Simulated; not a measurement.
LiTaO3:
```yaml
crystal:
  lattice:
    - [2.56838, 1.48286, 4.60019]
    - [-2.56838, 1.48286, 4.60019]
    - [0.00000, -2.96571, 4.60019]
  atoms:
    - { symbol: Li, position: [0.28272, 0.28272, 0.28272] }
    - { symbol: Li, position: [0.78272, 0.78272, 0.78272] }
    - { symbol: Ta, position: [0.99972, 0.99972, 0.99972] }
    - { symbol: Ta, position: [0.49972, 0.49972, 0.49972] }
    - { symbol: O, position: [0.61569, 0.22495, 0.86511] }
    - { symbol: O, position: [0.22495, 0.86511, 0.61569] }
    - { symbol: O, position: [0.86511, 0.61569, 0.22495] }
    - { symbol: O, position: [0.11569, 0.36511, 0.72495] }
    - { symbol: O, position: [0.72495, 0.11569, 0.36511] }
    - { symbol: O, position: [0.36511, 0.72495, 0.11569] }
```

x, y and z are the axes in which the lattice vectors are written.

Question: Give the high-frequency dielectric tensor and the Born effective charge tensors of the independent atoms from DFPT, r²SCAN in a plane-wave PAW code.

Answer: 
ε∞:
```
4.61  0.00  0.00
0.00  4.61  0.00
0.00  0.00  4.66
```
Z* of atom 1 (Li), rows: field, columns: displacement, in e:
```
 1.16  -0.17   0.00
 0.17   1.16   0.00
 0.00   0.00   1.03
```
Z* of atom 3 (Ta), rows: field, columns: displacement, in e:
```
 7.16   1.43   0.00
-1.43   7.16   0.00
 0.00   0.00   7.15
```
Z* of atom 5 (O), rows: field, columns: displacement, in e:
```
-3.17   1.08  -1.50
 1.05  -2.38   0.98
-1.45   1.01  -2.73
```

Static charges for comparison (Bader): Li1 +0.91, Ta3 +3.04, O5 -1.32 e. Born charges measure polarisation by displacement and can exceed these by far.

Space group R3c. The cell was relaxed with r²SCAN under the symmetry of its start. The run is not spin-polarised. Scalar-relativistic: spin–orbit coupling is off unless named, which matters more the heavier the elements.

Potentials: the later of the program's two PAW sets.
